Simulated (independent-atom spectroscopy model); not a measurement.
X-ray reflectivity of In₂O₃ / Hf / Co / Si

Simulated: specular X-ray reflectivity by Parratt recursion with Névot-Croce roughness and Henke factors; no beam divergence or background; θ is the grazing angle of incidence, not 2θ. Photon energy 6930.3 eV; layers from the top.

| layer | density (g/cm³) | thickness (nm) | roughness of its top (nm) |
| --- | --- | --- | --- |
| In₂O₃ | 6.1 | 1.98 | 0.53 |
| Hf | 11.86 | 21.3 | 0.66 |
| Co | 7.58 | 6.84 | 0.84 |
| Si | 2.33 | substrate | 0.66 |

(θ (°), log₁₀ R): (0.090, -0.02), (0.130, -0.03), (0.170, -0.03), (0.210, -0.04), (0.250, -0.06), (0.290, -0.07), (0.330, -0.08), (0.370, -0.10), (0.410, -0.13), (0.450, -0.19), (0.490, -0.32), (0.530, -0.69), (0.570, -1.08), (0.610, -1.24), (0.650, -1.39), (0.690, -2.06), (0.730, -1.95), (0.770, -1.75), (0.810, -2.15), (0.850, -3.52), (0.890, -2.44), (0.930, -2.34), (0.970, -2.85), (1.010, -4.14), (1.050, -3.15), (1.090, -3.17), (1.130, -3.86), (1.170, -3.94), (1.210, -3.67), (1.250, -4.22), (1.290, -4.70), (1.330, -3.76), (1.370, -3.76), (1.410, -4.52), (1.450, -4.41), (1.490, -3.80), (1.530, -3.84), (1.570, -4.55), (1.610, -4.96), (1.650, -4.08), (1.690, -4.04), (1.730, -4.50), (1.770, -4.94), (1.810, -4.38), (1.850, -4.31), (1.890, -4.65), (1.930, -4.79), (1.970, -4.46), (2.010, -4.44), (2.050, -4.80), (2.090, -5.06), (2.130, -4.65), (2.170, -4.55), (2.210, -4.81), (2.250, -5.30), (2.290, -5.04), (2.330, -4.81), (2.370, -4.94), (2.410, -5.33), (2.450, -5.38)

The reflectivity stays below one half from 0.49° on. Away from its ends the grid shows 11 minima deeper than 0.02 in log₁₀ R, and log₁₀ R is -5.4 at 2.45°.
